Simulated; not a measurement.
LiTaO$_{3}$:
```
CELL_PARAMETERS angstrom
      2.56942     1.48345     4.58867
     -2.56942     1.48345     4.58867
      0.00000    -2.96691     4.58867
ATOMIC_POSITIONS crystal
  Li 0.28213 0.28213 0.28213
  Li 0.78213 0.78213 0.78213
  Ta 0.99905 0.99905 0.99905
  Ta 0.49905 0.49905 0.49905
  O  0.61726 0.22519 0.86456
  O  0.22519 0.86456 0.61726
  O  0.86456 0.61726 0.22519
  O  0.11726 0.36456 0.72519
  O  0.72519 0.11726 0.36456
  O  0.36456 0.72519 0.11726
```

Relaxed with PBEsol. Special points in fractions of this cell's reciprocal vectors: Γ (0.000, 0.000, 0.000); T (0.500, 0.500, 0.500); H2 (0.764, 0.236, 0.500); H0 (0.500, -0.236, 0.236); L (0.500, 0.000, 0.000); S0 (0.368, -0.368, 0.000); S2 (0.632, 0.000, 0.368); F (0.500, 0.000, 0.500).

List the band energies nearest the valence-band maximum at these points for PBEsol with spin–orbit coupling in a plane-wave PAW code.

In eV from the valence-band maximum; about four levels below and three above (degenerate sets whole), none deeper than 8.9 eV; points with the same levels are listed once.

| k | below | above |
|---|---|---|
| Γ | -0.06 -0.06 -0.03 -0.03 | 3.67 3.67 3.78 3.78 |
| T | -0.30 -0.30 -0.29 -0.29 | 5.13 5.13 5.13 5.13 |
| H2 | -0.35 -0.35 -0.31 -0.31 | 4.24 4.24 4.45 4.45 |
| L | -0.27 -0.27 -0.25 -0.25 | 4.54 4.54 4.64 4.64 |
| S0 | -0.47 -0.44 -0.17 -0.16 | 3.89 4.05 4.49 |
| F | -0.43 -0.43 -0.29 -0.29 | 3.79 3.79 4.50 4.50 |

Space group R3c. The PBEsol relaxation kept the symmetry of its start. No spin polarisation was allowed.

Potentials: the earlier of the program's two PAW sets. The files were generated under PBE; for other functionals the program regenerates the frozen cores, and for LDA and PBEsol the local potential too.
